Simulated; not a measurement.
## Convergence notes, G0W0 on SrBr2 (CdCl2 type)

SrBr2, CdCl2 type (it has left that coordination), relaxed with r2SCAN+rVV10; one-shot G0W0 without spin-orbit coupling. The cell comes from a prototype generator: it can be a known phase or a hypothetical one. Spin polarisation is off. The cell started from the CdCl2 type prototype, but the relaxation took it to the higher symmetry Fm-3m (No. 225), so the name no longer describes it.

```yaml
crystal:
  lattice:
    - [2.59881, 1.50042, 4.24184]
    - [-2.59881, 1.50042, 4.24184]
    - [0.00000, -3.00085, 4.24184]
  atoms:
    - { symbol: Sr, position: [0.00000, 0.00000, 0.00000] }
    - { symbol: Br, position: [0.25007, 0.25007, 0.25007] }
    - { symbol: Br, position: [0.74993, 0.74993, 0.74993] }
```

Gaps are read over the mesh points alone. G0W0 values are finite-basis, finite-mesh values.

| start | potentials | frequency model | mesh | empty bands | screening cutoff (eV) | Kohn-Sham gap (eV) | G0W0 gap (eV) | rough cost |
| --- | --- | --- | --- | --- | --- | --- | --- | --- |
| PBE | PAW | contour deformation | 4×4×4 | 373 | 140 | 4.26 | 6.22 | 6 core-minutes |
| PBE | PAW | contour deformation | 4×4×4 | 685 | 210 | 4.26 | 6.30 | 29 core-minutes |
| HSE06 | PAW | contour deformation | 4×4×4 | 373 | 140 | 5.39 | 6.74 | 14 core-minutes |
| LDA | PAW | contour deformation | 4×4×4 | 373 | 140 | 3.85 | 6.06 | 6 core-minutes |
| r2SCAN | PAW | contour deformation | 4×4×4 | 373 | 140 | 4.91 | 6.50 | 7 core-minutes |
| PBE | PAW | Godby-Needs pole | 4×4×4 | 373 | 140 | 4.26 | 6.19 | 8 core-minutes |
| PBE | PAW | contour deformation | 4×4×4 | 161 | 80 | 4.26 | 6.01 | 80 core-seconds |
| PBE | norm-conserving | contour deformation | 4×4×4 | 373 | 140 | 4.26 | 6.16 | 11 core-minutes |

Over the mesh points the PBE gap of 4.26 eV becomes a quasiparticle gap of 6.30 eV (F to Γ), a change of +2.04 eV. Renormalisation factors Z lie between 0.79 and 0.84.

Raising bands and cutoff together moves the gap by +0.21 eV (80 to 140 eV), then +0.08 eV (140 to 210 eV); the last step is still large, so the basis limit isn't reached. Starting from HSE06 (5.39 eV against PBE's 4.26 eV) gives 6.74 eV, +0.52 eV from G0W0@PBE at the same screening cutoff. Starting from LDA (3.85 eV against PBE's 4.26 eV) gives 6.06 eV, -0.16 eV from G0W0@PBE at the same screening cutoff. Starting from r2SCAN (4.91 eV against PBE's 4.26 eV) gives 6.50 eV, +0.28 eV from G0W0@PBE at the same screening cutoff. The Godby-Needs plasmon pole differs from contour deformation by -0.03 eV. Norm-conserving potentials (wave cutoff 925 eV against 420 eV) shift the quasiparticle gap by -0.06 eV and the PBE gap by 0.00 eV. r2SCAN runs take a wave cutoff of 500 eV.

Hardware used for the timed runs behind this: 2 threads of Arm Neoverse V1. The hosts were shared with other jobs. The program was a development build.
